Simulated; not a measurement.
An input:

Input:
```yaml
crystal:
  lattice:
    - [-1.3756249211, 1.3756249211, 1.3756249211]
    - [1.3756249211, -1.3756249211, 1.3756249211]
    - [1.3756249211, 1.3756249211, -1.3756249211]
  atoms:
    - { symbol: Fe, position: [0.0, 0.0, 0.0], spin: 2.05 }
kpoints:
  mp_grid: { grid: [21, 21, 21] }
  band_path:
    path:
      - [[0.0, 0.0, 0.0], [0.5, -0.5, 0.5], [0.0, 0.0, 0.5], [0.0, 0.0, 0.0], [0.25, 0.25, 0.25], [0.5, -0.5, 0.5]]  # Γ-H-N-Γ-P-H
      - [[0.25, 0.25, 0.25], [0.0, 0.0, 0.5]]  # P-N
    npoints: 18
basis: { xc_grid: 2 }
hamiltonian:
  xc: lda
  pseudopotentials: { paw: { folder: ./paw }, kind: paw }
magnetization: { spin_polarized: true }
scf:
  n_extra_bands: 10
  convergence: { dr2_threshold: 0.0000000001 }
  occupations: { method: gaussian, width: 0.1 }
checkpoint: { write: metal.run }
output:
  forces: true
  stress: true
  eigenvalues: true
  cutoff_correction: 700 eV
  dos:
    e_range: [-15.0, 12.0]
    de: 0.05
    nscf_kmesh: { grid: [32, 32, 32] }
    projected: { site_lists: { cell: [Fe] } }
```

**Question.** How many symmetry operations and irreducible k-points will the run report?

**Answer.** 48 operations, 286 of 9261 k-points.

**Question.** With a cutoff of 420 eV, how many plane waves at Γ?

**Answer.** 201.

It took very roughly 27 core-seconds on shared server cores.

Space group Im-3m (bcc (W type)). Symmetry was held in the LDA relaxation. Spin order of the final state: ferromagnetic, chosen from 3 collinear starts compared on coarse meshes (ties went to the first, and starts can fall back to one state), not a proven ground state. Textbook magnetic order: ferromagnetic.

Potentials: the earlier of the program's two PAW sets. The files were generated under PBE; for other functionals the program regenerates the frozen cores, and for LDA and PBEsol the local potential too.

The program is a plane-wave DFT code.
